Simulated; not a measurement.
# 91Zr nuclear quadrupole resonance in Zr

Cell: an entry of the Crystallography Open Database (COD), whose atoms a relaxation with PBE at fixed cell left in place.

```yaml
crystal:
  lattice:
    - [3.23200, 0.00000, 0.00000]
    - [-1.61600, 2.79899, 0.00000]
    - [0.00000, 0.00000, 5.14700]
  atoms:
    - { symbol: Zr, position: [0.33333, 0.66667, 0.25000] }
    - { symbol: Zr, position: [0.66667, 0.33333, 0.75000] }
```

Sites (sets of like atoms) are named by element and the number of their first atom in this list.

The numbers come from a DFT calculation (PBE, plane waves and PAW, scalar-relativistic, 420 eV cutoff, Γ-centred 12×12×7 k-points, Fermi–Dirac smearing 0.05 eV).

91Zr: I = 5/2, Q = -176.0 mb (year-2017 value). Static lattice, zero field.

Problem. At which frequencies do the 91Zr NQR lines lie?

Solution. For I = 5/2 and η = 0 the lines are 3|C_Q|/20 and twice that; η pulls their ratio below 2.

```
site  atoms  V_zz (10²¹ V/m²)  C_Q (MHz)     η  line frequencies (MHz)
  Zr   1, 2              4.15      -17.7  0.00              2.65, 5.30
```

An axis of threefold or higher order runs through Zr, so V_zz lies along it and η is zero.

With no gap above 0.1 eV, as in a metal, the gradients can converge slowly in k. Without spin–orbit coupling (the program notes it for Zr) the gradients can shift by some per cent, and by up to a factor of two, as the program warns.

Time and hardware: the run behind this (2 atoms in its input) took 4.7 s of wall time on one thread of Arm Neoverse V2, with a peak memory of 0.38 GiB. The command was `dft run input.yaml --threads 1 --pin off --max-ram 3072MiB --backend cpu --events-out ev --progress --plain --runs-dir out`. The host was shared with other jobs. The program was a development build.
